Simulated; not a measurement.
GaS (beta-GaS type, space group P6_3/mmc)

```
GaS
1.0
    3.57951     0.00000     0.00000
   -1.78975     3.09994     0.00000
    0.00000     0.00000    15.56444
Ga S
4 4
Direct
  0.33333   0.66667   0.17170
  0.66667   0.33333   0.67170
  0.66667   0.33333   0.82830
  0.33333   0.66667   0.32830
  0.33333   0.66667   0.60287
  0.66667   0.33333   0.10287
  0.66667   0.33333   0.39713
  0.33333   0.66667   0.89713
```

The volume is varied about the relaxed value V₀ at fixed cell shape. The atoms relax within the cell's symmetry.

These are r2SCAN+rVV10 (plane waves to 500 eV, PAW, scalar-relativistic) values and carry that method's errors. k mesh 11×11×3 (Γ-centred), Fermi-Dirac smearing 0.05 eV. Stress and pressure are positive under compression. GaS was relaxed with its symmetry unable to fall.

At one point of the scan the stress tensor (GPa) is:

```
  -1.84     0.00     0.00
   0.00    -1.84     0.00
   0.00     0.00    -0.54
```

Task: Which point is it?
A. V/V₀ = 1.036
B. V/V₀ = 1.012
C. V/V₀ = 1.060
D. V/V₀ = 1.048

Result: A, V/V₀ = 1.036

(A scan under strain: stresses follow from slopes of the energy per volume, elastic moduli from its curvatures.)
